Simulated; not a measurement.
CdI$_{2}$:
```yaml
crystal:
  lattice:
    - [4.16333, 0.00000, 0.00000]
    - [-2.08166, 3.60555, 0.00000]
    - [0.00000, 0.00000, 13.31439]
  atoms:
    - { symbol: Cd, position: [0.33333, 0.66667, 0.49996] }
    - { symbol: Cd, position: [0.66667, 0.33333, 0.99996] }
    - { symbol: I, position: [0.00000, 0.00000, 0.62707] }
    - { symbol: I, position: [0.00000, 0.00000, 0.12707] }
    - { symbol: I, position: [0.66667, 0.33333, 0.37298] }
    - { symbol: I, position: [0.33333, 0.66667, 0.87298] }
```

Relaxed with LDA. Special points in fractions of this cell's reciprocal vectors: Γ (0.000, 0.000, 0.000); M (0.500, 0.000, 0.000); K (0.333, 0.333, 0.000); A (0.000, 0.000, 0.500); L (0.500, 0.000, 0.500); H (0.333, 0.333, 0.500).

Task: List the band energies nearest the valence-band maximum at these points for LDA in a plane-wave PAW code.

Result: In eV from the valence-band maximum; about four levels below and three above (degenerate sets whole), none deeper than 8.9 eV; points with the same levels are listed once.

```tsv
k	below	above
Γ	-0.22 -0.22 -0.16 -0.02 -0.02	2.34 3.71 4.17
M	-0.80 -0.59 -0.32 -0.15	2.00 2.45 4.62
K	-1.37 -0.88 -0.88 -0.29	3.04 3.04 5.27
A	-0.09 -0.09 -0.09 -0.09	3.09 3.09 4.25 4.25
L	-0.72 -0.72 -0.35 -0.35	2.34 2.34 4.71 4.71
H	-0.78 -0.78 -0.77 -0.77	2.91 2.91 5.92 5.92
```

Space group P6_3mc. The workflow started from a Materials Project entry (that database holds measured and hypothetical structures alike); the Crystallography Open Database files this formula in space group No. 186, but the cells were not matched. Whether it is the stable phase at ambient conditions was not checked. The LDA relaxation kept the symmetry of its start; its stability against distortions is not shown here. A crystal of weakly bound layers computed without a dispersion correction: the cell and the soft elastic constants depend strongly on that. Spin–orbit coupling is left out wherever it is not named.

Potentials: the later of the program's two PAW sets.
